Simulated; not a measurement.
One crystal and one scan (scan of one atom of the cell) at two levels, PBE-D3(BJ) (plane waves to 420 eV, PAW, scalar-relativistic) and PBEsol-D3(BJ) (plane waves to 420 eV, PAW, scalar-relativistic), each from its own relaxed cell and on its own mesh. The cell shown is that of PBE-D3(BJ).

Relaxed SnS$_{2}$ (CdI2 type):

```yaml
crystal:
  lattice:
    - [7.33890, 0.00000, 0.00000]
    - [-1.83473, 3.17784, 0.00000]
    - [0.00000, 0.00000, 5.80763]
  atoms:
    - { symbol: Sn, position: [0.00000, 0.00000, 0.00000] }
    - { symbol: Sn, position: [0.50000, 0.00000, 0.00000] }
    - { symbol: S, position: [0.16667, 0.66667, 0.25455] }
    - { symbol: S, position: [0.66667, 0.66667, 0.25455] }
    - { symbol: S, position: [0.33333, 0.33333, 0.74545] }
    - { symbol: S, position: [0.83333, 0.33333, 0.74545] }
```

Scan: atom 1 (Sn, nearest neighbour S at 2.583 Å; its periodic images, 3.7 Å or more away, move with it) is displaced along Cartesian z, direction (0.000, 0.000, 1.000) in Cartesian axes, by s. The other atoms stay.

The energy includes the smearing's −TS. SnS2 was relaxed with its symmetry unable to fall. The PAW data are the program's earlier set. Both scans cover s from -0.260 to 0.260 Å.

ΔE (meV/cell), each from the undisplaced structure of its own level:

| s (Å) | PBE-D3(BJ) | PBEsol-D3(BJ) |
|---|---|---|
| -0.260 | 401 | withheld |
| -0.208 | 258 | 271 |
| -0.156 | 146 | 153 |
| -0.104 | 65 | 68 |
| -0.052 | 16 | 17 |
| 0.000 | 0 | 0 |
| 0.052 | 16 | 17 |
| 0.104 | 65 | 68 |
| 0.156 | 146 | 153 |
| 0.208 | 258 | 271 |
| 0.260 | 401 | withheld |

**Question.** Estimate the PBEsol-D3(BJ) value at -0.260 from the PBE-D3(BJ) value there and the ratio of the two levels in the two nearest given rows on that side of the minimum.

**Answer.** At -0.208 and -0.156 the ratio PBEsol-D3(BJ)/PBE-D3(BJ) averages 1.049, which gives 1.049 × 401 = 421 meV/cell. The calculation gives 421 meV/cell, +5.0 % against PBE-D3(BJ).

(For displaced atoms, the force is minus the slope of the energy, and its curvature is a force constant, which sets phonon frequencies.)
